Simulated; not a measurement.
Input:

Input:
```yaml
crystal:
  lattice:
    - [3.0575313596, 0.0, 0.0]
    - [-1.5287656798, 2.6478998303, 0.0]
    - [0.0, 0.0, 15.3368417755]
  atoms:
    - { symbol: Mo, position: [0.6666666667, 0.3333333333, 0.9244924845] }
    - { symbol: Mo, position: [0.3333333333, 0.6666666667, 0.0755075155] }
    - { symbol: Mo, position: [0.3333333333, 0.6666666667, 0.4244924845] }
    - { symbol: Mo, position: [0.6666666667, 0.3333333333, 0.5755075155] }
    - { symbol: Mo, position: [0.0, 0.0, 0.25] }
    - { symbol: Mo, position: [0.0, 0.0, 0.75] }
    - { symbol: C, position: [0.6666666667, 0.3333333333, 0.3339012872] }
    - { symbol: C, position: [0.3333333333, 0.6666666667, 0.6660987128] }
    - { symbol: C, position: [0.3333333333, 0.6666666667, 0.8339012872] }
    - { symbol: C, position: [0.6666666667, 0.3333333333, 0.1660987128] }
    - { symbol: C, position: [0.0, 0.0, 0.0] }
    - { symbol: C, position: [0.0, 0.0, 0.5] }
kpoints:
  mp_grid: { grid: [15, 15, 3] }
hamiltonian:
  xc: r2scan
  pseudopotentials: { kind: paw }
scf:
  occupations: { method: gaussian, width: 0.05 }
relax:
  f_tol: 0.002
  max_steps: 60
  cell: { stress_tol: 0.03 }
output: { eigenvalues: true }
```

Output (shortened):

```
Pseudopotential: Mo, paw, valence charge 14
Pseudopotential: C, paw, valence charge 4
Functional definition: r2SCAN
Crystal: 12 atoms, lattice volume = 124.168 Å³
Basis set: ecut = 500 eV, 3199 PW (Γ), exchange–correlation on 96×96×480 points (64 copies of the dense FFT grid, shifted against one another)
Bands: 66, of which v1, the nominal top of the filled ones, is band 54 counted from 1 (53 counted from 0)
Symmetry: 24 space group operations
Space group: P63/mmc (ITA 194), of the structure as read, at distance tolerance 5.0e-5 Å
k-points: 54 of 675
SCF 1 converged in 9 iterations: F = -31314.414797 eV  dr2 = 1.56e-8
relax step   1: F+E_penalty+E_count = -31314.41479718 eV  Δ(F+E_penalty+E_count) = +0.000e0 eV  max|allowed force component| = 1.265e-2 eV/Å  Δτ_max = 0.0000 Å  P = -0.017 GPa  Ω = 124.168 Å³  (9 SCF iters, dr2 threshold 1.00e-7 eV, accepted)
Crystal: 12 atoms, lattice volume = 124.148 Å³
Basis set: ecut = 500 eV, 3177 PW (Γ), exchange–correlation on 96×96×480 points (64 copies of the dense FFT grid, shifted against one another)
SCF 2 converged in 5 iterations: F = -31314.414702 eV  dr2 = 8.81e-8
relax step   2: F+E_penalty+E_count = -31314.41470231 eV  Δ(F+E_penalty+E_count) = +9.487e-5 eV  max|allowed force component| = 5.139e-3 eV/Å  Δτ_max = 0.0007 Å  P = +0.015 GPa  Ω = 124.148 Å³  energy of the carried Pulay correction = +9.449e-6 eV  (5 SCF …
Crystal: 12 atoms, lattice volume = 124.153 Å³
SCF 3 converged in 8 iterations: F = -31314.414897 eV  dr2 = 1.47e-11
relax step   3: F+E_penalty+E_count = -31314.41489670 eV  Δ(F+E_penalty+E_count) = -9.952e-5 eV  max|allowed force component| = 2.699e-3 eV/Å  Δτ_max = 0.0007 Å  P = +0.007 GPa  Ω = 124.153 Å³  energy of the carried Pulay correction = +7.144e-6 eV  (8 SCF iters, accepted)
Crystal: 12 atoms, lattice volume = 124.157 Å³
SCF 4 converged in 5 iterations: F = -31314.414895 eV  dr2 = 3.54e-10
relax step   4: F+E_penalty+E_count = -31314.41489531 eV  Δ(F+E_penalty+E_count) = +1.385e-6 eV  max|allowed force component| = 6.280e-4 eV/Å  Δτ_max = 0.0001 Å  P = -0.007 GPa  Ω = 124.157 Å³  energy of the carried Pulay correction = +5.161e-6 eV  (5 SCF …
Crystal: 12 atoms, lattice volume = 124.157 Å³
SCF 5 converged in 4 iterations: F = -31314.414882 eV  dr2 = 1.28e-11
relax step   5: F+E_penalty+E_count = -31314.41488246 eV  Δ(F+E_penalty+E_count) = +1.286e-5 eV  max|allowed force component| = 6.242e-4 eV/Å  Δτ_max = 0.0000 Å  P = -0.007 GPa  Ω = 124.157 Å³  stress off target by 7.72e-3 GPa  SCF on the basis re-selected at …
SCF converged after 4 iterations
Stability not checked: this state was not tested for a lower state beside it, because too few of the mixer's solves of this state at the end of the SCF gave a …
Free energy (F): -31314.414882 eV
Harris-Foulkes:  -31314.414882 eV  (|F-HF|=7.28e-12)
Internal energy: -31314.410939 eV  (E = F + TS)
E sigma→0 (E₀):  -31314.412911 eV
Entropy (-TS):   -0.003943 eV (-0.329 meV/atom)
Fermi energy:    20.375816 eV
--- Per-component energies (eV) ---
  E_band       = -281.374387
  E_kinetic    = 3183.327810
  E_local      = -5138.297791  (includes V_loc(G=0)·N_el)
  E_nonlocal   = 1007.063944
  E_hartree    = 1690.418649
  E_xc         = -1360.712584
  E_vxc        = -1935.437190  (∫ρ·V_xc dr)
  E_paw        = -19903.551057  (= ΣΔE_a)
  E_vpaw       = -900.224565  (= ΣTr[D̂ρ^β])
  E_aug_tail   = 0.000042  (compensation charges beyond the density's cutoff)
  E_vtau       = 121.356021  (kinetic-family band-sum trace: ∫τ·v_τ [+ j·A + Jᵃ·Aᵃ] dr)
  E_ewald      = -10791.184088
  E_core_change = -1.475864  (= ΣΔE_core)
  E_smearing   = -0.003943  (= −TS)
  E_closure    = 0.000000  (closes the sum)
  Σ components = -31314.414882   (vs F -31314.414882, Δ=0.00e0)
--- Forces (eV/Å), atoms counted from 1 ---
  atom   1  Mo     0.00000000     0.00000000    -0.00054034
  atom   2  Mo     0.00000000     0.00000000     0.00054034
  atom   3  Mo     0.00000000     0.00000000    -0.00054034
  atom   4  Mo     0.00000000     0.00000000     0.00054034
  atom   5  Mo     0.00000000     0.00000000     0.00000000
  atom   6  Mo     0.00000000     0.00000000     0.00000000
  atom   7  C      0.00000000     0.00000000     0.00062421
  atom   8  C      0.00000000     0.00000000    -0.00062421
  atom   9  C      0.00000000     0.00000000     0.00062421
  atom  10  C      0.00000000     0.00000000    -0.00062421
  atom  11  C      0.00000000     0.00000000     0.00000000
  atom  12  C      0.00000000     0.00000000     0.00000000
  max |Σ_I F_I| component: 1.62e-17 eV/Å
--- Stress (GPa, compression-positive) ---
       -0.006848       0.000000       0.000000
        0.000000      -0.006848       0.000000
        0.000000       0.000000      -0.007720
  P = ⅓ Tr σ = -0.0071 GPa (-0.071 kbar)
--- Band table (eV; the first three rows and the last of 54) ---
  k-point 0: bands = ["-43.8954", "-43.8949", "-43.7996", "-43.7989", "-43.2050", "-43.2048", "-17.6714", "-17.6402", "-17.1274", "-17.0491", "-16.9721", "-16.9721", "-16.9718", "-16.9718", "-16.8968", "-16.8968", "-16.8965", "-16.8965", "-16.6525", …
  k-point 1: bands = ["-43.8953", "-43.8950", "-43.7994", "-43.7991", "-43.2049", "-43.2049", "-17.6641", "-17.6485", "-17.1084", "-17.0695", "-16.9720", "-16.9720", "-16.9719", "-16.9719", "-16.8968", "-16.8968", "-16.8966", "-16.8966", "-16.6392", …
  k-point 2: bands = ["-43.8915", "-43.8910", "-43.7975", "-43.7968", "-43.2020", "-43.2019", "-17.6620", "-17.6326", "-17.1357", "-17.0672", "-16.9891", "-16.9835", "-16.9817", "-16.9813", "-16.9232", "-16.9202", "-16.8995", "-16.8991", "-16.6457", …
  k-point 53: bands = ["-43.7679", "-43.7679", "-43.7679", "-43.7679", "-43.1269", "-43.1269", "-17.4927", "-17.4884", "-17.4760", "-17.4760", "-17.4729", "-17.4729", "-17.2555", "-17.2493", "-17.1016", "-17.1016", "-17.0897", "-17.0897", "-16.7261", …
--- Relaxed structure (4 steps of the walk, 3 accepted, 1 SCFs on fresh bases) ---
  F+E_penalty+E_count = -31314.41488246 eV   max|allowed force component| = 6.242e-4 eV/Å   (the final SCF, on the basis selected at the relaxed cell)
  cell:  # Å, volume = 124.1568 Å³
    - [3.0566088575051698, 0.0, 0.0]
    - [-1.5283044287525849, 2.6471009200320066, 0.0]
    - [0.0, 0.0, 15.344760392576449]
  atoms:
    - { symbol: Mo, position: [0.6666666666666665, 0.33333333333333326, 0.9244432829055574] }
    - { symbol: Mo, position: [0.33333333333333326, 0.6666666666666665, 0.07555671709444246] }
    - { symbol: Mo, position: [0.33333333333333326, 0.6666666666666665, 0.42444328290555744] }
    - { symbol: Mo, position: [0.6666666666666665, 0.33333333333333326, 0.5755567170944424] }
    - { symbol: Mo, position: [0.0, 0.0, 0.24999999999999997] }
    - { symbol: Mo, position: [0.0, 0.0, 0.7499999999999999] }
    - { symbol: C, position: [0.6666666666666665, 0.33333333333333326, 0.33386777563520403] }
    - { symbol: C, position: [0.33333333333333326, 0.6666666666666665, 0.6661322243647958] }
    - { symbol: C, position: [0.33333333333333326, 0.6666666666666665, 0.8338677756352041] }
    - { symbol: C, position: [0.6666666666666665, 0.33333333333333326, 0.16613222436479594] }
    - { symbol: C, position: [0.0, 0.0, 0.0] }
    - { symbol: C, position: [0.0, 0.0, 0.49999999999999994] }
```

Cost: roughly 2.4 core-minutes on shared cores.

Space group P6_3/mmc. The first step of the workflow began from a Materials Project structure, measured or hypothetical; the Crystallography Open Database copy checked does not list it. Its standing as an ambient phase is unchecked. The r²SCAN relaxation kept the symmetry of its start; whether a distortion lowers the energy is not shown. The run is not spin-polarised. Scalar-relativistic: spin–orbit coupling is off unless named, which matters more the heavier the elements.

Potentials: the later of the program's two PAW sets.

The program is a plane-wave DFT code.
